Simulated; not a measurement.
GeO2 (rutile, space group No. 136) at seven volumes, the unnamed program at the HSE06 level (PAW), shape and atoms relaxed at each. One row is withheld.

```csv
V (Å³/atom),P (GPa),gap on the k-mesh (eV)
8.437,29.90,5.22
8.715,18.06,4.70
8.993,?,?
9.271,0.00,3.82
9.549,-6.60,3.46
9.827,-11.76,3.17
10.106,-15.57,2.96
```

Question: Fit the shown pressures and predict the withheld one.

Answer: P = (3/2)B₀(x^(7/2) − x^(5/2))[1 + (3/4)(B′ − 4)(x − 1)] with x = (V₀/V)^(2/3). Least squares on the six rows gives V₀ = 9.270 Å³/atom, B₀ = 239 GPa, B′ = 6.20. At V = 8.993, x = 1.0204 and P = 7.96 GPa. The run itself gave 8.14 GPa.

Question: Do the same for the gap.

Answer: A parabola in y = ln(V/V₀) gives E_g = 3.81 + (-12.4)y + (28)y² eV; at y = -0.0303 that is 4.22 eV. The run gave 4.23 eV.

Space group P4_2/mnm (rutile). Symmetry was held in the HSE06 relaxation. Spin–orbit coupling is left out wherever it is not named.

Potentials: the later of the program's two PAW sets.
